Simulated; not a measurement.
TiZn₂O₄ in space group Imma (No. 74; Pearson symbol oI28) at seven volumes, PBEsol (plane waves, PAW), shape and atoms relaxed at each. One row is withheld.

```csv
V (Å³/atom),P (GPa)
9.759,20.07
10.081,?
10.403,5.59
10.725,0.00
11.046,-4.71
11.368,-8.65
11.690,-11.92
```

Problem. Fit the shown pressures and predict the withheld one.

Solution. Third-order Birch–Murnaghan: P = (3/2)B₀(x^(7/2) − x^(5/2))[1 + (3/4)(B′ − 4)(x − 1)] with x = (V₀/V)^(2/3). Least squares on the six rows gives V₀ = 10.725 Å³/atom, B₀ = 170.0 GPa, B′ = 4.75. At V = 10.081, x = 1.0421 and P = 12.20 GPa. The run itself gave 12.22 GPa.

The workflow started from a Materials Project entry (that database holds measured and hypothetical structures alike); the Crystallography Open Database copy checked does not list it. COD files the formula under space group No. 95. Whether it is the stable phase at ambient conditions was not checked. Symmetry was held in the PBEsol relaxation; phonons show weakly imaginary modes. The run is not spin-polarised.

Potentials: the later of the program's two PAW sets.
